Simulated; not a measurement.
GaN in space group P6_222 (No. 180; Ga on 3d, N on 3c) at seven volumes, PBEsol in a plane-wave PAW code, shape and atoms relaxed at each. One row is withheld.

```
V (Å³/atom)  P (GPa)  gap on the k-mesh (eV)
-----------  -------  ----------------------
9.440          23.09                    2.23
9.751          14.12                    1.97
10.062          6.49                    1.71
10.373          0.00                    1.47
10.685         -5.51                    1.23
10.996             ?                       ?
11.307        -14.14                    0.75
```

### Question
Fit the shown pressures and predict the withheld one.

### Answer
P = (3/2)B₀(x^(7/2) − x^(5/2))[1 + (3/4)(B′ − 4)(x − 1)] with x = (V₀/V)^(2/3). Least squares on the six rows gives V₀ = 10.374 Å³/atom, B₀ = 199 GPa, B′ = 4.43. At V = 10.996, x = 0.9619 and P = -10.19 GPa. The run itself gave -10.18 GPa.

### Question
Do the same for the gap.

### Answer
A parabola in y = ln(V/V₀) gives E_g = 1.47 + (-8.2)y + (-1)y² eV; at y = 0.0582 that is 0.99 eV. The run gave 0.98 eV.

The start of the workflow was typed in or built on a structure type; neither database checked (COD, Materials Project) lists it. It is not the phase usual at ambient conditions (wurtzite, space group No. 186). Symmetry was held in the PBEsol relaxation; whether a distortion lowers the energy is not shown. Scalar-relativistic: spin–orbit coupling is off unless named, which matters more the heavier the elements.

Potentials: the later of the program's two PAW sets.
